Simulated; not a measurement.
Input file for the program:

Input:
```yaml
crystal:
  lattice:
    - [5.5253832822, 0.0, 0.0]
    - [-2.7626916411, 4.785122288, 0.0]
    - [0.0, 0.0, 4.5740562946]
  atoms:
    - { symbol: Ru, position: [0.0, 0.5, 0.0] }
    - { symbol: Ru, position: [0.5, 0.0, 0.0] }
    - { symbol: Ru, position: [0.5, 0.5, 0.0] }
    - { symbol: In, position: [0.6666666667, 0.3333333333, 0.5] }
    - { symbol: In, position: [0.3333333333, 0.6666666667, 0.5] }
    - { symbol: In, position: [0.0, 0.0, 0.0] }
kpoints:
  mp_grid: { grid: [9, 9, 9] }
basis: { xc_grid: 2 }
hamiltonian:
  xc: pbe
  pseudopotentials: { paw: { folder: ./paw }, kind: paw }
scf:
  occupations: { method: gaussian, width: 0.1 }
relax:
  f_tol: 0.01
  max_steps: 60
  cell: { stress_tol: 0.008 }
output: { eigenvalues: true }
```

Output (shortened):

```
Pseudopotential: Ru, paw, valence charge 16
Pseudopotential: In, paw, valence charge 13
Functional definition: PBE
Crystal: 6 atoms, lattice volume = 120.936 Å³
Basis set: ecut = 420 eV, 2325 PW (Γ), exchange–correlation on 80×80×64 points (8 copies of the dense FFT grid, shifted against one another)
Bands: 53, of which v1, the nominal top of the filled ones, is band 44 counted from 1 (43 counted from 0)
Symmetry: 24 space group operations
Space group: P6/mmm (ITA 191), of the structure as read, at distance tolerance 4.9e-5 Å
k-points: 60 of 729
SCF iter   1: F=—  HF=-34431.833312 eV  |F-HF|=—  |Δ(HF+E_count)|=         —  Δρ=1.00e-1  dr2=1.53e1  ethr=3.10e-3  ⟨swp⟩=6.6  Hψ=11402  notcnv=0
preconditioner: auto → Kerker (q_TF=auto, 2.583 Å⁻¹)
SCF iter   2: F=—  HF=-34429.370187 eV  |F-HF|=—  |Δ(HF+E_count)|=    2.46e0  Δρ=4.45e-2  dr2=2.83e0  ethr=3.10e-3  ⟨swp⟩=2.4  Hψ=6316  notcnv=0  defer=136
SCF iter   3: F=—  HF=-34428.851959 eV  |F-HF|=—  |Δ(HF+E_count)|=   5.18e-1  Δρ=8.02e-3  dr2=1.42e-1  ethr=3.10e-3  ⟨swp⟩=2.0  Hψ=4287  notcnv=0  defer=136
SCF iter   4: F=—  HF=-34428.837239 eV  |F-HF|=—  |Δ(HF+E_count)|=   1.47e-2  Δρ=3.51e-3  dr2=3.06e-2  ethr=1.64e-4  ⟨swp⟩=1.4  Hψ=3692  notcnv=0  defer=141
SCF iter   5: F=—  HF=-34428.833004 eV  |F-HF|=—  |Δ(HF+E_count)|=   4.23e-3  Δρ=2.36e-3  dr2=1.19e-2  ethr=3.52e-5  ⟨swp⟩=2.0  Hψ=4109  notcnv=0  defer=141
SCF iter   6: F=—  HF=-34428.832723 eV  |F-HF|=—  |Δ(HF+E_count)|=   2.82e-4  Δρ=7.32e-4  dr2=7.02e-4  ethr=1.37e-5  ⟨swp⟩=2.0  Hψ=3837  notcnv=0  defer=141
SCF iter   7: F=—  HF=-34428.833126 eV  |F-HF|=—  |Δ(HF+E_count)|=   4.03e-4  Δρ=2.80e-4  dr2=1.07e-4  ethr=8.07e-7  ⟨swp⟩=2.0  Hψ=4628  notcnv=0  defer=141
SCF iter   8: F=—  HF=-34428.833191 eV  |F-HF|=—  |Δ(HF+E_count)|=   6.55e-5  Δρ=6.04e-5  dr2=5.56e-6  ethr=1.23e-7  ⟨swp⟩=2.0  Hψ=4502  notcnv=0  defer=141
SCF iter  10: F=-34428.833230 eV  HF=-34428.833230 eV  |F-HF|=7.43e-9  |Δ(HF+E_count)|=   2.10e-7  Δρ=2.82e-6  dr2=1.12e-8  ethr=1.15e-10  ⟨swp⟩=10.5  Hψ=12691  notcnv=0
SCF 1 converged in 10 iterations: F = -34428.833230 eV  dr2 = 1.12e-8
relax step   1: F+E_penalty+E_count = -34428.83323004 eV  Δ(F+E_penalty+E_count) = +0.000e0 eV  max|allowed force component| = 9.252e-18 eV/Å  Δτ_max = 0.0000 Å  P = -0.014 GPa  Ω = 120.936 Å³  (10 SCF iters, dr2 threshold 1.00e-7 eV, accepted)
Crystal: 6 atoms, lattice volume = 120.947 Å³
iter 1 solved again at ethr=5.97e-7 eV; its pass at ethr=3.10e-3 eV (dr2=5.20e-4 eV) is discarded
SCF iter   1: F=—  HF=-34428.834284 eV  |F-HF|=—  |Δ(HF+E_count)|=         —  Δρ=6.88e-4  dr2=4.16e-4  ethr=5.97e-7  ⟨swp⟩=2.0  Hψ=15589  notcnv=0
preconditioner: auto → LDOS
SCF iter   2: F=—  HF=-34428.834322 eV  |F-HF|=—  |Δ(HF+E_count)|=   3.71e-5  Δρ=6.93e-4  dr2=2.69e-4  ethr=4.78e-7  ⟨swp⟩=2.1  Hψ=5701  notcnv=0
SCF iter   3: F=—  HF=-34428.834238 eV  |F-HF|=—  |Δ(HF+E_count)|=   8.36e-5  Δρ=8.79e-5  dr2=4.71e-6  ethr=3.09e-7  ⟨swp⟩=2.5  Hψ=5633  notcnv=0
SCF iter   4: F=-34428.834238 eV  HF=-34428.834238 eV  |F-HF|=1.24e-7  |Δ(HF+E_count)|=   2.12e-7  Δρ=1.45e-5  dr2=2.51e-7  ethr=6.90e-10  ⟨swp⟩=5.9  Hψ=12410  notcnv=0
SCF 2 converged in 4 iterations: F = -34428.834238 eV  dr2 = 2.51e-7
relax step   2: F+E_penalty+E_count = -34428.83423761 eV  Δ(F+E_penalty+E_count) = -1.008e-3 eV  max|allowed force component| = 4.602e-18 eV/Å  Δτ_max = 0.0000 Å  P = +0.059 GPa  Ω = 120.947 Å³  energy of the carried Pulay correction = +4.622e-5 eV  (4 SCF …
Crystal: 6 atoms, lattice volume = 121.010 Å³
iter 1 solved again at ethr=2.46e-8 eV; its pass at ethr=3.10e-3 eV (dr2=2.14e-5 eV) is discarded
SCF iter   1: F=—  HF=-34428.834307 eV  |F-HF|=—  |Δ(HF+E_count)|=         —  Δρ=1.81e-4  dr2=2.94e-5  ethr=2.46e-8  ⟨swp⟩=3.0  Hψ=14468  notcnv=0
preconditioner: auto → LDOS
SCF iter   2: F=—  HF=-34428.834346 eV  |F-HF|=—  |Δ(HF+E_count)|=   3.95e-5  Δρ=1.74e-4  dr2=1.72e-5  ethr=2.46e-8  ⟨swp⟩=2.2  Hψ=5733  notcnv=0
SCF iter   3: F=—  HF=-34428.834341 eV  |F-HF|=—  |Δ(HF+E_count)|=   5.21e-6  Δρ=2.59e-5  dr2=4.07e-7  ethr=1.98e-8  ⟨swp⟩=2.6  Hψ=5663  notcnv=0
SCF iter   4: F=-34428.834341 eV  HF=-34428.834341 eV  |F-HF|=1.45e-8  |Δ(HF+E_count)|=   4.33e-8  Δρ=4.42e-6  dr2=2.48e-8  ethr=6.88e-11  ⟨swp⟩=5.2  Hψ=11351  notcnv=0
SCF 3 converged in 4 iterations: F = -34428.834341 eV  dr2 = 2.48e-8
relax step   3: F+E_penalty+E_count = -34428.83434114 eV  Δ(F+E_penalty+E_count) = -1.035e-4 eV  max|allowed force component| = 2.660e-17 eV/Å  Δτ_max = 0.0000 Å  P = -0.032 GPa  Ω = 121.010 Å³  energy of the carried Pulay correction = -2.521e-7 eV  (4 SCF …
Crystal: 6 atoms, lattice volume = 120.963 Å³
iter 1 solved again at ethr=5.04e-10 eV; its pass at ethr=3.10e-3 eV (dr2=4.38e-7 eV) is discarded
SCF iter   1: F=—  HF=-34428.834327 eV  |F-HF|=—  |Δ(HF+E_count)|=         —  Δρ=2.22e-5  dr2=5.65e-7  ethr=5.04e-10  ⟨swp⟩=3.0  Hψ=13555  notcnv=0
preconditioner: auto → LDOS
SCF iter   2: F=—  HF=-34428.834367 eV  |F-HF|=—  |Δ(HF+E_count)|=   4.01e-5  Δρ=1.46e-5  dr2=1.34e-7  ethr=5.04e-10  ⟨swp⟩=2.0  Hψ=5655  notcnv=0
SCF iter   3: F=—  HF=-34428.834367 eV  |F-HF|=—  |Δ(HF+E_count)|=   2.74e-8  Δρ=5.45e-6  dr2=2.47e-8  ethr=1.54e-10  ⟨swp⟩=2.0  Hψ=5804  notcnv=0
SCF iter   4: F=-34428.834367 eV  HF=-34428.834367 eV  |F-HF|=1.75e-9  |Δ(HF+E_count)|=   4.92e-9  Δρ=1.35e-6  dr2=2.40e-9  ethr=3.26e-12  ⟨swp⟩=2.8  Hψ=11976  notcnv=0
SCF 4 converged in 4 iterations: F = -34428.834367 eV  dr2 = 2.40e-9
relax step   4: F+E_penalty+E_count = -34428.83436720 eV  Δ(F+E_penalty+E_count) = -2.606e-5 eV  max|allowed force component| = 1.889e-17 eV/Å  Δτ_max = 0.0000 Å  P = +0.017 GPa  Ω = 120.963 Å³  energy of the carried Pulay correction = +2.382e-5 eV  (4 SCF …
Crystal: 6 atoms, lattice volume = 120.980 Å³
iter 1 solved again at ethr=6.57e-11 eV; its pass at ethr=3.10e-3 eV (dr2=5.71e-8 eV) is discarded
SCF iter   1: F=—  HF=-34428.834320 eV  |F-HF|=—  |Δ(HF+E_count)|=         —  Δρ=8.75e-6  dr2=7.53e-8  ethr=6.57e-11  ⟨swp⟩=3.0  Hψ=14038  notcnv=0
preconditioner: auto → LDOS
SCF iter   2: F=—  HF=-34428.834360 eV  |F-HF|=—  |Δ(HF+E_count)|=   4.03e-5  Δρ=7.71e-6  dr2=3.26e-8  ethr=6.57e-11  ⟨swp⟩=2.1  Hψ=5817  notcnv=0
SCF iter   3: F=—  HF=-34428.834360 eV  |F-HF|=—  |Δ(HF+E_count)|=   8.93e-9  Δρ=1.88e-6  dr2=2.83e-9  ethr=3.75e-11  ⟨swp⟩=2.0  Hψ=5583  notcnv=0
SCF iter   4: F=-34428.834360 eV  HF=-34428.834360 eV  |F-HF|=8.00e-11  |Δ(HF+E_count)|=  4.37e-10  Δρ=3.33e-7  dr2=1.47e-10  ethr=1.40e-12  ⟨swp⟩=4.0  Hψ=9645  notcnv=0
SCF 5 converged in 4 iterations: F = -34428.834360 eV  dr2 = 1.47e-10
relax step   5: F+E_penalty+E_count = -34428.83435988 eV  Δ(F+E_penalty+E_count) = +7.326e-6 eV  max|allowed force component| = 2.843e-18 eV/Å  Δτ_max = 0.0000 Å  P = +0.000 GPa  Ω = 120.980 Å³  energy of the carried Pulay correction = +1.546e-5 eV  (4 SCF …
Crystal: 6 atoms, lattice volume = 120.980 Å³
iter 1 solved again at ethr=4.41e-8 eV; its pass at ethr=3.10e-3 eV (dr2=3.84e-5 eV) is discarded
SCF iter   1: F=—  HF=-34428.834299 eV  |F-HF|=—  |Δ(HF+E_count)|=         —  Δρ=5.26e-6  dr2=4.44e-9  ethr=4.41e-8  ⟨swp⟩=3.8  Hψ=20157  notcnv=0
preconditioner: auto → LDOS
SCF iter   2: F=—  HF=-34428.834340 eV  |F-HF|=—  |Δ(HF+E_count)|=   4.09e-5  Δρ=1.03e-6  dr2=7.78e-10  ethr=5.10e-12  ⟨swp⟩=3.1  Hψ=7938  notcnv=0
SCF iter   3: F=—  HF=-34428.834340 eV  |F-HF|=—  |Δ(HF+E_count)|=  4.37e-11  Δρ=5.97e-7  dr2=2.20e-10  ethr=1.00e-12  ⟨swp⟩=2.2  Hψ=5706  notcnv=0
SCF iter   4: F=—  HF=-34428.834340 eV  |F-HF|=—  |Δ(HF+E_count)|=  5.09e-11  Δρ=1.37e-7  dr2=1.82e-11  ethr=1.00e-12  ⟨swp⟩=1.0  Hψ=3180  notcnv=0
SCF iter   5: F=-34428.834340 eV  HF=-34428.834340 eV  |F-HF|=7.28e-12  |Δ(HF+E_count)|=  7.28e-12  Δρ=4.23e-8  dr2=1.00e-12  ethr=1.00e-12  ⟨swp⟩=4.7  Hψ=13459  notcnv=0
SCF 6 converged in 5 iterations: F = -34428.834340 eV  dr2 = 1.00e-12
relax step   6: F+E_penalty+E_count = -34428.83434032 eV  Δ(F+E_penalty+E_count) = +1.955e-5 eV  max|allowed force component| = 3.373e-19 eV/Å  Δτ_max = 0.0000 Å  P =  0.000 GPa  Ω = 120.980 Å³  stress off target by 2.13e-3 GPa  SCF on the basis re-selected …
basis re-selected at this cell: Δ(F+E_penalty+E_count) = +1.955e-5 eV, ΔP =  0.000 GPa vs the last step
the relaxation is at rest under the 24 symmetry operations that the run kept from its start: a minimum is not shown …
SCF converged after 5 iterations
Stability not checked: this state was not tested for a lower state beside it, because too few of the mixer's solves of this state at the end of the SCF gave a …
Free energy (F): -34428.834340 eV
Harris-Foulkes:  -34428.834340 eV  (|F-HF|=7.28e-12)
Internal energy: -34428.776612 eV  (E = F + TS)
E sigma→0 (E₀):  -34428.805476 eV
Entropy (-TS):   -0.057728 eV (-9.621 meV/atom)
Fermi energy:    14.040842 eV
--- Per-component energies (eV) ---
  E_band       = -490.495308
  E_kinetic    = 2037.543377
  E_local      = -8946.177336  (includes V_loc(G=0)·N_el)
  E_nonlocal   = 2227.347023
  E_hartree    = 3398.504848
  E_xc         = -937.574431
  E_vxc        = -911.348364  (∫ρ·V_xc dr)
  E_paw        = -23135.687019  (= ΣΔE_a)
  E_vpaw       = -1694.872150  (= ΣTr[D̂ρ^β])
  E_aug_tail   = 0.002452  (compensation charges beyond the density's cutoff)
  E_ewald      = -9072.735526
  E_smearing   = -0.057728  (= −TS)
  E_closure    = 0.000000  (closes the sum)
  Σ components = -34428.834340   (vs F -34428.834340, Δ=0.00e0)
  [band-id]    e_kinetic+e_local+e_nonlocal+2·e_hartree+e_vxc+e_vpaw+e_augmentation_tail = -490.495302   (vs E_band -490.495308, Δ=5.57e-6)
--- Forces (eV/Å), atoms counted from 1 ---
  atom   1  Ru     0.00000000     0.00000000     0.00000000
  atom   2  Ru     0.00000000     0.00000000     0.00000000
  atom   3  Ru     0.00000000     0.00000000     0.00000000
  atom   4  In     0.00000000     0.00000000     0.00000000
  atom   5  In     0.00000000     0.00000000     0.00000000
  atom   6  In     0.00000000     0.00000000     0.00000000
  max |Σ_I F_I| component: 5.78e-19 eV/Å
--- Stress (GPa, compression-positive) ---
       -0.001179       0.000000       0.000000
        0.000000      -0.001179       0.000000
        0.000000       0.000000       0.002134
  P = ⅓ Tr σ = -0.0001 GPa (-0.001 kbar)
--- Band table (eV; the first three rows and the last of 60) ---
  k-point 0: bands = ["-58.2297", "-58.1657", "-58.1657", "-28.6628", "-28.3846", "-28.3846", "-28.1212", "-28.0783", "-28.0686", "-28.0686", "-28.0527", "-28.0527", "-0.3149", "-0.2272", "-0.2272", "-0.2127", "-0.2127", "-0.2082", "-0.1987", "-0.1987", …
  k-point 1: bands = ["-58.2297", "-58.1657", "-58.1657", "-28.6626", "-28.3846", "-28.3846", "-28.1216", "-28.0783", "-28.0686", "-28.0686", "-28.0527", "-28.0527", "-0.3120", "-0.2257", "-0.2257", "-0.2132", "-0.2132", "-0.2075", "-0.2075", "-0.2019", …
  k-point 2: bands = ["-58.2297", "-58.1657", "-58.1657", "-28.6621", "-28.3847", "-28.3847", "-28.1226", "-28.0783", "-28.0687", "-28.0687", "-28.0526", "-28.0526", "-0.3052", "-0.2342", "-0.2342", "-0.2157", "-0.2157", "-0.2147", "-0.2147", "-0.1856", …
  k-point 59: bands = ["-58.1977", "-58.1977", "-58.1657", "-28.4363", "-28.4363", "-28.2941", "-28.1656", "-28.1656", "-28.1643", "-28.0886", "-28.0886", "-28.0525", "-0.3326", "-0.2567", "-0.2221", "-0.2221", "-0.2197", "-0.1819", "-0.1819", "-0.1617", …
--- Relaxed structure (5 steps of the walk, 5 accepted, 1 SCFs on fresh bases) ---
  F+E_penalty+E_count = -34428.83434032 eV   max|allowed force component| = 3.373e-19 eV/Å   (the final SCF, on the basis selected at the relaxed cell)
  cell:  # Å, volume = 120.9799 Å³
    - [5.515492899129235, 0.0, -2.208918523305268e-19]
    - [-2.7577464495646176, 4.7765569650385995, 1.1044592616526438e-19]
    - [-1.8286003268524071e-19, 0.0, 4.592126151974868]
  atoms:
    - { symbol: Ru, position: [3.986946048281403e-40, 0.5, 0.0] }
    - { symbol: Ru, position: [0.5, 0.0, 0.0] }
    - { symbol: Ru, position: [0.5, 0.5, 0.0] }
    - { symbol: In, position: [0.6666666666666667, 0.33333333333333337, 0.5] }
    - { symbol: In, position: [0.33333333333333337, 0.6666666666666669, 0.5] }
    - { symbol: In, position: [0.0, 0.0, 0.0] }
```

Cost: roughly 80 core-seconds on shared cores.

The start of the workflow was typed in or built on a structure type; neither database checked (COD, Materials Project) lists it. It is a hypothetical compound of the CoSn type. The cell was relaxed with PBE under the symmetry of its start; its stability against distortions is not shown here. No spin polarisation was allowed. Its formation energy is positive at this level, so it is unstable against separation into the elements, and at best metastable. Scalar-relativistic: spin–orbit coupling is off unless named, which matters more the heavier the elements.

Potentials: the earlier of the program's two PAW sets.

The program is a plane-wave DFT code.
